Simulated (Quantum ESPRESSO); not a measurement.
```
ScHO2
1.0
    1.61659     0.93334     4.53092
   -1.61659     0.93334     4.53092
    0.00000    -1.86668     4.53092
Sc H O
1 1 2
Direct
  0.00000   0.00000   0.00000
  0.50000   0.50000   0.50000
  0.58970   0.58970   0.58970
  0.41030   0.41030   0.41030
```
The geometry is a computed Materials Project entry, not a measured one. It is ScHO2 in R-3m; whether this form has been observed was not checked. Stability against distortions was not tested. The run has no spin polarisation.

A lattice sum over point charges, one formal value an element (Sc +3, H +1, O -2), with no Sternheimer factor, costs far less than a self-consistent run. Taken along the main axis of each site's self-consistent tensor, it gives:

```json
[
 {"site": "Sc (atom 1)", "V along that axis, point charges (a.u.)": "0.013"},
 {"site": "H (atom 2)", "V along that axis, point charges (a.u.)": "-0.590"},
 {"site": "O (atoms 3, 4)", "V along that axis, point charges (a.u.)": "0.101"}
]
```

How do the values of the PAW reconstruction of the field gradient on a scalar-relativistic PBE ground state (a modified build of Quantum ESPRESSO, JTH datasets) compare?


| site | Vzz, PAW (a.u.) | PAW over point charges |
|---|---|---|
| Sc | 0.365 | 28 |
| H | 0.036 | -0.1 |
| O | 0.401 | 4.0 |
Along that axis the sign differs on H.  Cores are frozen. Against all-electron runs on small test molecules, this scheme's |Vzz| missed by −11 % on Sc, −3 to +1 % on H, −2 to +6 % on O.
